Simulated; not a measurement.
Given:

CdSnN2:
```yaml
crystal:
  lattice:
    - [1.62508, 0.93824, 5.52585]
    - [-1.62508, 0.93824, 5.52585]
    - [0.00000, -1.87648, 5.52585]
  atoms:
    - { symbol: Cd, position: [0.00000, 0.00000, 0.00000] }
    - { symbol: Sn, position: [0.50000, 0.50000, 0.50000] }
    - { symbol: N, position: [0.76120, 0.76120, 0.76120] }
    - { symbol: N, position: [0.23880, 0.23880, 0.23880] }
```

This is the PBEsol-relaxed structure.

Problem. All from plane-wave PAW PBEsol, unless another level is named. Predict the electronic character.

Solution. no gap, with almost no states at the Fermi level (zero-gap or semimetallic).

Problem. Give the formation energy from the elements (no fitted shifts).

Solution. 273 meV/atom.

Space group R-3m. The start of the workflow was typed in or built on a structure type; neither database checked (COD, Materials Project) lists it. Its standing as an ambient phase is unchecked. The PBEsol relaxation kept the symmetry of its start; of distortions, only those at the zone centre were tested. Its formation energy is positive at this level, so the cell may be metastable or incomplete. The references are the lowest solids computed at this level, not always the standard phases (solids in place of the gases). Scalar-relativistic: spin–orbit coupling is off unless named, which matters more the heavier the elements.

Potentials: the earlier of the program's two PAW sets. The files were generated under PBE; for other functionals the program regenerates the frozen cores, and for LDA and PBEsol the local potential too.
